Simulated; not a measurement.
Given:

TiSe₂:
Space group P-3m1 (No. 164); a = 3.4823 Å, b = 3.4823 Å, c = 5.8634 Å, α = 90.00°, β = 90.00°, γ = 120.00°

```tsv
atom	site	symmetry	x	y	z
Se	2d	3m.	0.3333	0.6667	0.2648
Ti	1a	-3m.	0.0000	0.0000	0.0000
```

This is the PBE+D3(BJ)-relaxed structure.

Problem. All from PBE+D3(BJ) (plane waves, PAW), unless another level is named. Predict the electronic character.

Solution. metallic (no gap).

Problem. What about the formation energy from the elements (no fitted shifts)?

Solution. -1.12 eV/atom.

Problem. Predict the density of states at the Fermi level.

Solution. 0.31 states/eV per atom (mean over ±0.08 eV).

Problem. And the gap with spin–orbit coupling?

Solution. none (metallic).

The PBE+D3(BJ) relaxation kept the symmetry of its start; of distortions, only those at the zone centre were tested. The run is not spin-polarised. The references are the lowest solids computed at this level, not always the standard phases. Spin–orbit coupling is left out wherever it is not named.

Potentials: the later of the program's two PAW sets.
